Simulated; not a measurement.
**Is this In3B2As stable against decomposition?**

Theory: DFT PBE, scalar-relativistic, plane waves, PAW. Settings: cutoff 420 eV, Γ-centred meshes spaced at most about 0.3 Å⁻¹, and about 0.25 Å⁻¹ or finer for metals (2π included), Gaussian smearing. No spin polarisation.

Energies over the elements count from the elements' standard structures at the same level, with no fitted energy shifts.

All energies are static (0 K, no zero-point motion). The reference form of As is held partly by dispersion forces, which this level lacks.

The competitors are the elements and 5 reference phases of this chemical system (from databases or known types: B6As, BAs, In3B, InAs, InB), relaxed at the same level; other known phases may be missing.

The candidate was reached from: NdGa2Pt3 type (P6/mmm).

```cif
data_structure
_symmetry_space_group_name_H-M 'P 1'
_symmetry_Int_Tables_number 1
_cell_length_a 6.7533
_cell_length_b 6.7533
_cell_length_c 3.0477
_cell_angle_alpha 90.000
_cell_angle_beta 90.000
_cell_angle_gamma 120.000
_cell_volume 120.37
loop_
_atom_site_label
_atom_site_type_symbol
_atom_site_fract_x
_atom_site_fract_y
_atom_site_fract_z
_atom_site_occupancy
In1 In 0.50000 0.00000 0.50000 1
In2 In 0.00000 0.50000 0.50000 1
In3 In 0.50000 0.50000 0.50000 1
B1 B 0.33333 0.66667 0.00000 1
B2 B 0.66667 0.33333 0.00000 1
As1 As 0.00000 0.00000 0.00000 1
```

Task: Is it stable, and against what?

Result: Not stable. Its formation energy is 0.957 eV/atom. The lowest competing mixture at this composition is this:

```json
{"phase": "In", "space group": "-", "source": "element", "share of atoms": "0.3889", "ΔE_f (eV/atom)": "-0.0017"}
{"phase": "B6As", "space group": "R-3m (No. 166)", "source": "Materials Project", "share of atoms": "0.3889", "ΔE_f (eV/atom)": "-0.174"}
{"phase": "InAs", "space group": "F-43m (No. 216)", "source": "Materials Project", "share of atoms": "0.2222", "ΔE_f (eV/atom)": "-0.244"}
```

The lowest database cell of In (-0.0017) lies slightly below the reference, hence the non-zero entry.

The mixture lies at -0.123 eV/atom, and the candidate lies 1.08 eV/atom above it. The candidate matches no cell in the subsets of the Crystallography Open Database and the Materials Project at hand. The margin is far too high for a likely synthesis.
